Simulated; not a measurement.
SnF3 in space group Fm-3m (No. 225; Sn on 4b, Sn on 4a, F on 24e) under volume change, the unnamed program at the r²SCAN level (PAW), shape and atoms relaxed at each volume.

```
V (Å³/atom)  E − E(relaxed) (meV/atom)  P (GPa)  gap on the k-mesh (eV)
-----------  -------------------------  -------  ----------------------
18.739                            35.0     6.67                    2.74
19.357                            14.5     4.03                    2.97
19.975                               ?        ?                       ?
20.592                             0.0     0.01                    3.38
21.210                               ?        ?                       ?
21.828                            11.1    -2.70                    3.74
22.446                            23.5    -3.67                    3.91
```

### Question
Some entries are withheld; supply them.

### Answer

- 21.210, E − E(relaxed) (meV/atom): 3.0
- 21.210, P (GPa): -1.48
- 21.210, gap on the k-mesh (eV): 3.56
- 19.975, E − E(relaxed) (meV/atom): 3.4
- 19.975, P (GPa): 1.82
- 19.975, gap on the k-mesh (eV): 3.18

### Question
What does a third-order Birch–Murnaghan fit give for V₀, B₀ and B′?

### Answer
V₀ = 20.60 Å³/atom, B₀ = 54.4 GPa, B′ = 5.5.

### Question
How does the gap respond to pressure near equilibrium?

### Answer
dE_g/d ln V ≈ 6.5 eV, so dE_g/dP = −(dE_g/d ln V)/B₀ ≈ -120 meV/GPa (for the gap sampled on this mesh).

The first step of the workflow began from a Materials Project structure, measured or hypothetical; the Crystallography Open Database files this formula in space group No. 225, but the cells were not matched. Its standing as an ambient phase is unchecked. Symmetry was held in the r²SCAN relaxation; its stability against distortions is not shown here. Spin–orbit coupling is left out wherever it is not named.

Potentials: the later of the program's two PAW sets.
